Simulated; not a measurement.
A starting guess for ZnCu2SnS4:

```xyz
8
Lattice="-2.7171 2.7171 5.4248 2.7171 -2.7171 5.4248 2.7171 2.7171 -5.4248" Properties=species:S:1:pos:R:3 pbc="T T T"
Cu     0.0000     0.0000     0.0000
Cu     0.0000     2.7171     2.7124
Zn     2.7171     0.0000     2.7124
Sn     0.0000     0.0000     5.4248
S      4.1093     1.3227     1.3910
S      1.3227     1.3249    -1.3910
S     -1.3922     1.3944     6.8158
S      1.3944     1.3922     4.0338
```

### Question
What pressure and largest force component does the unnamed program at the LDA level (PAW) find here?

### Answer
-4.1 GPa and 0.61 eV/Å.

### Question
Cell and atoms are relaxed under the start's symmetry. What changes?

### Answer
The volume shrinks by 6.1 % and the energy changes by -31 meV/atom; space group I-4. Structure at the end of this first relaxation, on a coarse k-mesh:
```xyz
8
Lattice="-2.6585 2.6585 5.3220 2.6585 -2.6585 5.3220 2.6585 2.6585 -5.3220" Properties=species:S:1:pos:R:3 pbc="T T T"
Cu     0.0000     0.0000     0.0000
Cu     0.0000     2.6585     2.6610
Zn     2.6585     0.0000     2.6610
Sn     0.0000     0.0000     5.3220
S      4.0922     1.2735     1.3870
S      1.2735     1.2248    -1.3870
S     -1.4337     1.3850     6.7090
S      1.3850     1.4337     3.9350
```

Symmetry was held in the LDA relaxation. The run is not spin-polarised. Scalar-relativistic: spin–orbit coupling is off unless named, which matters more the heavier the elements.

Potentials: the later of the program's two PAW sets.
